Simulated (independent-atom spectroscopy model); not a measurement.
# Angle-resolved photoemission from 2 nm VO₂ on InP

Model calculation of the angle-resolved photoelectron peak ratio of a uniform film on a substrate, with effective attenuation lengths from TPP-2M inelastic mean free paths (nominal band gaps) corrected for elastic scattering by the single-scattering albedo, Dirac-Hartree-Slater cross sections, magic-angle geometry in the dipole approximation. Angles are from the surface normal. Film VO₂ (4.53 g/cm³) on InP (4.81 g/cm³), photon energy 1486.7 eV, peaks V 2p3/2 (film) and In 3d5/2 (substrate).

Attenuation lengths: 1.71 nm for the film peak in the film, 1.81 nm for the substrate peak in the film and 1.98 nm in the substrate.

The ratio is R = R∞·[1 − exp(−d/(L_f cos θ))]/exp(−d/(L_s cos θ)), with L_f and L_s the first two lengths and R∞ = 0.6776 the ratio of the bulk signals, which holds the third.

```
emission angle (°)  film/substrate ratio
                 0                  1.41
                10                  1.45
                20                  1.56
                30                  1.80
                40                  2.24
                45                  2.61
                50                  3.16
                55                  4.04
```
